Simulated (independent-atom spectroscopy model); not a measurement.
## Angle-resolved photoemission from 2.9 nm Al on GaAs

Calculated: angle-resolved photoelectron peak ratio of a uniform film on a substrate, with effective attenuation lengths from TPP-2M inelastic mean free paths (nominal band gaps) corrected for elastic scattering by the single-scattering albedo, Dirac-Hartree-Slater cross sections, magic-angle geometry in the dipole approximation. Angles are from the surface normal. Film Al (2.61 g/cm³) on GaAs (5.32 g/cm³), photon energy 1486.7 eV, peaks Al 2s (film) and Ga 2p3/2 (substrate).

Attenuation lengths: 2.79 nm for the film peak in the film, 0.936 nm for the substrate peak in the film and 0.826 nm in the substrate.

The ratio is R = R∞·[1 − exp(−d/(L_f cos θ))]/exp(−d/(L_s cos θ)), with L_f and L_s the first two lengths and R∞ = 0.3154 the ratio of the bulk signals, which holds the third.

| emission angle (°) | film/substrate ratio |
| --- | --- |
| 0 | 4.52 |
| 10 | 4.78 |
| 20 | 5.71 |
| 30 | 7.89 |
| 40 | 13.4 |
| 45 | 19.4 |
| 50 | 31.4 |
| 55 | 58.6 |
